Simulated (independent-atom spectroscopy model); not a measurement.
Calculated thin-foil intensities (RBEB ionisation, xraylib yields and rates) for an ideal detector. Only a fixed set of main lines is modelled (Kα, Kβ; from Sc Lℓ, Lη, Lα, Lβ1-4,6,15, Lγ1-3; from Gd Mα and Mβ, which are rough), and Siegbahn partners within 80 eV are merged at their weighted mean. Lines under 0.5 % are left out. Conditions: 120 keV beam, spectrum up to 40 keV.

Problem. Which composition gives this spectrum?

```csv
energy (keV),relative intensity
0.743,7.4
0.760,1.9
0.851,100.0
0.868,27.5
0.940,5.3
0.957,3.3
0.984,1.4
1.037,2.1
1.068,0.82
1.098,62.9
1.125,28.6
1.188,43.9
1.193,3.5
1.219,18.5
1.291,2.4
7.472,97.6
8.265,13.2
9.243,52.0
9.876,32.9
10.263,7.3
10.980,4.7
```

In this model the signal per atom, relative to the largest, is 0.912 for the peak at 0.851, 0.955 for the peak at 1.098, 1.00 for the peak at 1.188.

A. Ga₃Ni₅Ge₂
B. GaNi₄Ge₃
C. GaNi₂Ge₃
D. Ga₂Ni₇Ge₂

Solution. A. Assignments: 0.743 Ni Lℓ, 0.760 Ni Lη, 0.851 Ni Lα1,2, 0.868 Ni Lβ1, 0.940 Ni Lβ3,4, 0.957 Ga Lℓ, 0.984 Ga Lη, 1.037 Ge Lℓ, 1.068 Ge Lη, 1.098 Ga Lα1,2, 1.125 Ga Lβ1, 1.188 Ge Lα1,2, 1.193 Ga Lβ3,4, 1.219 Ge Lβ1, 1.291 Ge Lβ3,4, 7.472 Ni Kα1,2, 8.265 Ni Kβ1,3, 9.243 Ga Kα1,2, 9.876 Ge Kα1,2, 10.263 Ga Kβ1,3, 10.980 Ge Kβ1,3. Intensity over signal per atom gives Ni 100.0/0.912 ≈ 110, Ga 62.9/0.955 ≈ 66, Ge 43.9/1.00 ≈ 44, in the ratio 5 : 3 : 2.
